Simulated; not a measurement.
The relaxed structure here is a generated cell of ScAl3: the first start was made by placing the elements on the sites of a structure type, and the end was not matched to a known phase here, so it may be hypothetical.

A relaxed structure of ScAl₃. Space group Pm-3n (No. 223), A15 (Cr3Si type). Computed with r2SCAN (plane waves to 500 eV, PAW, scalar-relativistic).

```cif
data_Al6Sc2
_chemical_formula_sum 'Al6 Sc2'
_space_group_name_H-M_alt 'P 1'
_space_group_IT_number 1
_cell_length_a 5.27879
_cell_length_b 5.27879
_cell_length_c 5.27879
_cell_angle_alpha 90.000
_cell_angle_beta 90.000
_cell_angle_gamma 90.000
loop_
_space_group_symop_operation_xyz
  'x, y, z'
loop_
_atom_site_label
_atom_site_type_symbol
_atom_site_fract_x
_atom_site_fract_y
_atom_site_fract_z
_atom_site_occupancy
Al1 Al 0.25000 0.00000 0.50000 1
Al2 Al 0.75000 0.00000 0.50000 1
Al3 Al 0.00000 0.50000 0.25000 1
Al4 Al 0.00000 0.50000 0.75000 1
Al5 Al 0.50000 0.25000 0.00000 1
Al6 Al 0.50000 0.75000 0.00000 1
Sc1 Sc 0.00000 0.00000 0.00000 1
Sc2 Sc 0.50000 0.50000 0.50000 1
```

```json
{
 "volume_per_atom": "18.39 Å³",
 "band_gap": "no gap (metallic)",
 "Density of states at the Fermi level": "about 0.70 states/eV/atom (0.05 eV Fermi–Dirac broadening, 9×9×9 k-mesh)",
 "shortest_distances": "Al–Al 2.64 Å; Al–Sc 2.95 Å",
 "k-mesh": "9×9×9"
}
```

Band energies at high-symmetry points (eV from the Fermi level; labels of this space group; no spin-orbit coupling), from −5 eV up to 1.2 eV:

```json
[
 {"point": "Γ", "energies": "-4.00 -4.00 -4.00 -2.18 -1.56 -1.56 -0.95 -0.95 -0.95 0.92 0.92 0.92"},
 {"point": "X", "energies": "-4.43 -4.43 -3.18 -3.18 -2.94 -2.94 -2.14 -2.14 -0.07 -0.07 0.08 0.08"},
 {"point": "M", "energies": "-2.88 -2.57 -2.55 -2.08 -1.45 -1.45 -0.99 -0.99 0.43 0.43"},
 {"point": "R", "energies": "-3.97 -3.97 0.60 0.60 0.60 0.60"}
]
```

No spin polarisation in the result.

The run could not lower the symmetry of its start; a shaken copy of this end point relaxes with r2SCAN to R32 (No. 155), 0.05 eV/atom lower.
